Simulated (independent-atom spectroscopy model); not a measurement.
# X-ray reflectivity of Hf / MgO / SrTiO₃

Model calculation of the specular X-ray reflectivity by Parratt recursion with Névot-Croce roughness and Henke factors; no beam divergence or background; θ is the grazing angle of incidence, not 2θ. Photon energy 8047.8 eV; layers from the top.

| layer | density (g/cm³) | thickness (nm) | roughness of its top (nm) |
| --- | --- | --- | --- |
| Hf | 12.91 | 10.8 | 0.3 |
| MgO | 3.31 | 7.86 | 0.3 |
| SrTiO₃ | 5.12 | substrate | 0.79 |

(θ (°), log₁₀ R): (0.100, -0.02), (0.150, -0.03), (0.200, -0.04), (0.250, -0.05), (0.300, -0.07), (0.350, -0.11), (0.400, -0.16), (0.450, -0.29), (0.500, -0.58), (0.550, -1.18), (0.600, -1.93), (0.650, -1.83), (0.700, -1.61), (0.750, -1.57), (0.800, -1.72), (0.850, -2.08), (0.900, -2.83), (0.950, -3.14), (1.000, -2.57), (1.050, -2.39), (1.100, -2.40), (1.150, -2.52), (1.200, -2.76), (1.250, -3.17), (1.300, -3.88), (1.350, -3.63), (1.400, -3.16), (1.450, -2.99), (1.500, -3.00), (1.550, -3.16), (1.600, -3.47), (1.650, -3.97), (1.700, -4.47), (1.750, -4.04), (1.800, -3.69), (1.850, -3.54), (1.900, -3.54), (1.950, -3.68), (2.000, -3.97), (2.050, -4.52), (2.100, -5.04), (2.150, -4.48), (2.200, -4.15), (2.250, -4.02), (2.300, -4.02), (2.350, -4.15), (2.400, -4.43), (2.450, -4.95), (2.500, -5.52), (2.550, -4.96)

The reflectivity stays below one half from 0.5° on. Away from its ends the grid shows 6 minima deeper than 0.02 in log₁₀ R, and log₁₀ R is -5.0 at 2.55°.
